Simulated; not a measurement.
**Is this TiSb3P4 stable against decomposition?**

Computed with DFT PBE, scalar-relativistic, plane waves, PAW. Settings: cutoff 420 eV, Γ-centred meshes spaced at most about 0.3 Å⁻¹, and about 0.25 Å⁻¹ or finer for metals (2π included), Gaussian smearing. No spin polarisation.

Formation energies are uncorrected and refer to the elements' standard structures at the same level. The references include black phosphorus.

Temperature and zero-point effects are left out. These runs have no spin–orbit coupling, which can matter for Sb. The reference form of P is held partly by dispersion forces, which this level lacks.

The competitors are the elements and 12 reference phases of this chemical system (from databases or known types, among them SbP, Ti2P, Ti2Sb, Ti2SbP, Ti3P, Ti3Sb, Ti4P3, Ti5Sb3), relaxed at the same level; other known phases may be missing.

The candidate was reached from: random cell.

```cif
data_structure
_symmetry_space_group_name_H-M 'P 1'
_symmetry_Int_Tables_number 1
_cell_length_a 5.8408
_cell_length_b 5.8408
_cell_length_c 5.8408
_cell_angle_alpha 109.471
_cell_angle_beta 109.471
_cell_angle_gamma 109.471
_cell_volume 153.39
loop_
_atom_site_label
_atom_site_type_symbol
_atom_site_fract_x
_atom_site_fract_y
_atom_site_fract_z
_atom_site_occupancy
Ti1 Ti 0.00000 0.00000 0.00000 1
Sb1 Sb 0.00000 0.50000 0.50000 1
Sb2 Sb 0.50000 0.00000 0.50000 1
Sb3 Sb 0.50000 0.50000 0.00000 1
P1 P 0.50000 0.50000 0.50000 1
P2 P 0.00000 0.00000 0.50000 1
P3 P 0.00000 0.50000 0.00000 1
P4 P 0.50000 0.00000 0.00000 1
```

Question: Where does it stand against these competitors?

Answer: Not stable. Its formation energy is 0.314 eV/atom. The lowest competing mixture at this composition is this:

```
phase         space group             source  share of atoms  ΔE_f (eV/atom)
   Sb                   -            element          0.3750         -0.0015
    P                   -            element          0.3750         -0.0005
  TiP  P6_3/mmc (No. 194)  Materials Project          0.2500          -1.218
```

The lowest database cells of Sb (-0.0015) and P (-0.0005) lie slightly below the reference, hence the non-zero entries.

The mixture lies at -0.305 eV/atom, and the candidate lies 0.62 eV/atom above it. The candidate matches no cell in the subsets of the Crystallography Open Database and the Materials Project at hand. A phase this far over the hull is unlikely to be made.
